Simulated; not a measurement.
Zr2Si in space group I4/mcm (No. 140; Zr on 8h, Si on 4a) at seven volumes, the unnamed program at the r²SCAN level (PAW), shape and atoms relaxed at each. One row is withheld.

| V (Å³/atom) | P (GPa) |
|---|---|
| 17.654 | 14.61 |
| 18.236 | 9.04 |
| 18.818 | 4.20 |
| 19.400 | 0.00 |
| 19.982 | -3.67 |
| 20.564 | ? |
| 21.146 | -9.64 |

### Question
Fit the shown pressures and predict the withheld one.

### Answer
P = (3/2)B₀(x^(7/2) − x^(5/2))[1 + (3/4)(B′ − 4)(x − 1)] with x = (V₀/V)^(2/3). Least squares on the six rows gives V₀ = 19.399 Å³/atom, B₀ = 131 GPa, B′ = 3.62. At V = 20.564, x = 0.9619 and P = -6.87 GPa. The run itself gave -6.87 GPa.

The first step of the workflow began from a Materials Project structure, measured or hypothetical; the Crystallography Open Database files this formula in space group No. 140, but the cells were not matched. Its standing as an ambient phase is unchecked. The cell was relaxed with r²SCAN under the symmetry of its start; its stability against distortions is not shown here. The run is not spin-polarised.

Potentials: the later of the program's two PAW sets.
